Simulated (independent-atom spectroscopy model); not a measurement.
## RbBePO₄: core-loss edges

Material: RbBePO₄, density 3.289 g/cm³ (from a DFT-relaxed cell). Calculated core-loss signals from Born partial cross sections, each subshell integrated from its own tabulated edge; fine structure, white lines and giant resonances are missing. The tabulated P 2p energy lies about 5 eV above that of elemental phosphorus, near the values of phosphates. Listed are K, p, d and f edges from 35 to 3200 eV; where a pair is split by more than 0.35 of the window only the lower edge is given, and overlap of windows is ignored.

Input settings:

```yaml
task: "eels"
elements: ["Rb", "Be", "P", "O"]
counts: [1, 1, 1, 4]
density: 3.289   # g/cm^3
beam_energy: 100   # keV
collection_angle: 10   # mrad
window: 50   # eV
```

Conditions: 100 keV beam, collection semi-angle 10 mrad, window 50 eV.

```
edge (eV)  assignment  relative intensity  cross section (b)
      112        Be K                49.1              24000
      112     Rb M4,5                65.9              32100
      135      P L2,3               100.0              48700
      239     Rb M2,3                 8.0               3880
      532         O K                 6.6                803
     1804       Rb L3                0.11               51.3
     2146         P K               0.023               11.2
```

Q: How do the shares of the listed intensity compare with the atomic fractions?

A: P: 43.5 % of the intensity, 14.3 % of the atoms; Rb: 32.2 % of the intensity, 14.3 % of the atoms; Be: 21.4 % of the intensity, 14.3 % of the atoms; O: 2.9 % of the intensity, 57.1 % of the atoms. Partial cross sections fall steeply with edge energy.
